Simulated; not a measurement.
ZnO:
```cif
data_OZn
_chemical_formula_sum 'O1 Zn1'
_space_group_name_H-M_alt 'P 1'
_space_group_IT_number 1
_cell_length_a 3.01760
_cell_length_b 3.01760
_cell_length_c 3.01760
_cell_angle_alpha 60.000
_cell_angle_beta 60.000
_cell_angle_gamma 60.000
loop_
_space_group_symop_operation_xyz
  'x, y, z'
loop_
_atom_site_label
_atom_site_type_symbol
_atom_site_fract_x
_atom_site_fract_y
_atom_site_fract_z
_atom_site_occupancy
O1 O 0.00000 0.00000 0.00000 1
Zn1 Zn 0.50000 0.50000 0.50000 1
```

Relaxed with r²SCAN.

Problem. Decompose the optical modes at the zone centre into irreducible representations, and say which are infrared and Raman allowed.

Solution. Point group m-3m: Γ_opt = T1u. Infrared: T1u. Raman: none.

Problem. Assign frequencies (DFPT, r²SCAN (plane waves, PAW); without the LO–TO term).

Solution. T1u 240 cm⁻¹.

Space group Fm-3m (rock salt). This is a known high-pressure phase of the composition, computed here at zero pressure and temperature. Symmetry was held in the r²SCAN relaxation; of distortions, only those at the zone centre were tested. The volume moved by 16 % from the start of the relaxation.

Potentials: the later of the program's two PAW sets.
